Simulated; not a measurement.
ZnPd:
```xyz
2
Lattice="2.8752 0.0000 0.0000 0.0000 2.8752 0.0000 0.0000 0.0000 3.3680" Properties=species:S:1:pos:R:3 pbc="T T T"
Zn     1.4376     1.4376     1.6840
Pd     0.0000     0.0000     0.0000
```

Relaxed with r²SCAN. Special points in fractions of this cell's reciprocal vectors: Γ (0.000, 0.000, 0.000); X (0.000, 0.500, 0.000); M (0.500, 0.500, 0.000); Z (0.000, 0.000, 0.500); R (0.000, 0.500, 0.500); A (0.500, 0.500, 0.500).

Question: List the band energies nearest the Fermi level at these points for plane-wave PAW r²SCAN.

Answer: In eV from the Fermi level; about four levels below and three above (degenerate sets whole), none deeper than 8.9 eV; points with the same levels are listed once.

| k | below | above |
|---|---|---|
| Γ | -4.02 -2.12 -2.12 -1.78 | 3.77 8.81 8.81 |
| X | -4.27 -4.14 -3.07 -2.24 | 0.46 10.66 11.32 |
| M | -2.85 -2.85 -0.93 -0.35 -0.35 | 5.00 6.12 10.69 |
| Z | -2.93 -2.93 -1.86 -1.66 | 12.97 13.86 13.86 |
| R | -2.23 -1.67 -1.64 -1.02 | 3.65 4.49 14.43 |
| A | -5.15 -5.15 -1.78 -0.92 | 3.37 5.86 5.86 |

Space group P4/mmm (L1₀ or tetragonal B2). The first step of the workflow began from a Materials Project structure, measured or hypothetical; the Crystallography Open Database files this formula in space group No. 123, but the cells were not matched. Its standing as an ambient phase is unchecked. The cell was relaxed with r²SCAN under the symmetry of its start; its stability against distortions is not shown here. The run is not spin-polarised. Scalar-relativistic: spin–orbit coupling is off unless named, which matters more the heavier the elements.

Potentials: the later of the program's two PAW sets.
